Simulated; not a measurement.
Input and command of a plane-wave DFT calculation:

```yaml
crystal:
  lattice:
    - [4.1193451301, 0.0, 0.0]
    - [0.0, 4.1193451301, 0.0]
    - [0.0, 0.0, 5.8242483813]
  atoms:
    - { symbol: Al, position: [0.0, 0.0, 0.0] }
    - { symbol: In, position: [0.5, 0.5, 0.5] }
    - { symbol: Sb, position: [0.0, 0.5, 0.233493342] }
    - { symbol: Sb, position: [0.5, 0.0, 0.766506658] }
basis:
  ecutwfc: 420
kpoints:
  mp_grid: { grid: [8, 8, 6] }
hamiltonian:
  xc: pbesol
scf:
  occupations: { method: gaussian, width: 0.05 }
output:
  forces: true
  stress: true
  eigenvalues: true
```

```bash
dft run input.yaml --threads 2 --pin off --max-ram 5120MiB --backend cpu --events-out ev --progress --plain --runs-dir out
```

Processor: Intel(R) Xeon(R) Processor @ 2.50GHz (Skylake/Cascade Lake), 2 threads, on a host shared with other jobs.

**Question.** How long does it run, and how much memory does it take?

**Answer.** About 14 s on 2 threads of Intel(R) Xeon(R) Processor @ 2.50GHz (Skylake/Cascade Lake), on a shared host, peak memory 0.45 GiB. It solves 28 bands at 60 k points (the mesh reduced by the symmetry that the task leaves, which can be less than the crystal's) with about 1923 plane waves, in 6 SCF iterations.
